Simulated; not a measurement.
Input:

AlRu2C:
```yaml
crystal:
  lattice:
    - [2.86306, 0.00000, 0.00000]
    - [-1.43153, 2.47948, 0.00000]
    - [0.00000, 0.00000, 13.33089]
  atoms:
    - { symbol: Al, position: [0.66667, 0.33333, 0.25000] }
    - { symbol: Al, position: [0.33333, 0.66667, 0.75000] }
    - { symbol: Ru, position: [0.33333, 0.66667, 0.40437] }
    - { symbol: Ru, position: [0.66667, 0.33333, 0.59563] }
    - { symbol: Ru, position: [0.66667, 0.33333, 0.90437] }
    - { symbol: Ru, position: [0.33333, 0.66667, 0.09563] }
    - { symbol: C, position: [0.00000, 0.00000, 0.50000] }
    - { symbol: C, position: [0.00000, 0.00000, 0.00000] }
```

This is the PBEsol-relaxed structure. x, y and z are the axes in which the lattice vectors are written.

**Question.** All from the unnamed program at the PBEsol level (PAW), unless another level is named. Give the Hill bulk and shear moduli.

**Answer.** 232 and 77.7 GPa.

**Question.** Predict the elastic constants (relaxed ions, GPa).

**Answer.** C11 = 307, C12 = 150, C13 = 197, C33 = 452, C44 = 70.1.

**Question.** Give the highest zone-centre frequency.

**Answer.** 622 cm⁻¹.

Space group P6_3/mmc. The start of the workflow was typed in or built on a structure type; neither database checked (COD, Materials Project) lists it. Whether it is the stable phase at ambient conditions was not checked. Symmetry was held in the PBEsol relaxation; of distortions, only those at the zone centre were tested. No spin polarisation was allowed. As this level gives no gap, shear constants depend on the k-mesh and smearing (Fermi–Dirac, 0.1 eV here). As this level gives no gap, phonon frequencies hold no LO–TO term and depend on the k-mesh and smearing (Fermi–Dirac, 0.1 eV here). On the denser mesh and wider smearing of the elastic run this cell carries a stress of 0.4 GPa.

Potentials: the earlier of the program's two PAW sets. The files were generated under PBE; for other functionals the program regenerates the frozen cores, and for LDA and PBEsol the local potential too.
